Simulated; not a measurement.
CdSe: field gradients at two levels of theory

Cell: a COD entry, its atoms then relaxed with PBE in this cell.

```yaml
crystal:
  lattice:
    - [4.30000, 0.00000, 0.00000]
    - [-2.15000, 3.72391, 0.00000]
    - [0.00000, 0.00000, 7.02000]
  atoms:
    - { symbol: Cd, position: [0.33333, 0.66667, 0.00486] }
    - { symbol: Cd, position: [0.66667, 0.33333, 0.50486] }
    - { symbol: Se, position: [0.33333, 0.66667, 0.38014] }
    - { symbol: Se, position: [0.66667, 0.33333, 0.88014] }
```

Atoms are numbered from 1 in the order listed; like atoms form one site, named after its first atom.

First run. Level of theory: DFT, PBE, plane waves and PAW, scalar-relativistic, 420 eV cutoff, Γ-centred 8×8×4 k-points, Fermi–Dirac smearing 0.02 eV.

```
site  atom  V_zz (10²¹ V/m²)     η
  Cd     1             0.078  0.00
  Se     3              0.27  0.00
```

Second run. The same atoms and settings, except that the functional is r2SCAN and the cutoff is 500 eV.

Problem. Given the first result, estimate the second.

Solution. 

| site | atom | V_zz | η | change of V_zz |
| --- | --- | --- | --- | --- |
| Cd | 1 | 0.11 | 0.00 | +0.03 |
| Se | 3 | 0.29 | 0.00 | +0.02 |

No V_zz moves by more than 0.03.

Without spin–orbit coupling (the program notes it for Cd) the gradients can shift by some per cent, and by up to a factor of two, as the program warns.
For the first run: With a gap of 0.7 eV on this mesh, small gradients can still move by 0.1 × 10²¹ V/m² or more as the k-mesh gets denser.

Cost: of two timed runs behind this (inputs of 4 atoms), the shorter took 28 s of wall time and the longer 36 s, on one thread of Arm Neoverse V2. Launch command: `dft run input.yaml --threads 1 --pin off --max-ram 3072MiB --backend cpu --events-out ev --progress --plain --runs-dir out`. The hosts were shared, and the program was a development build.
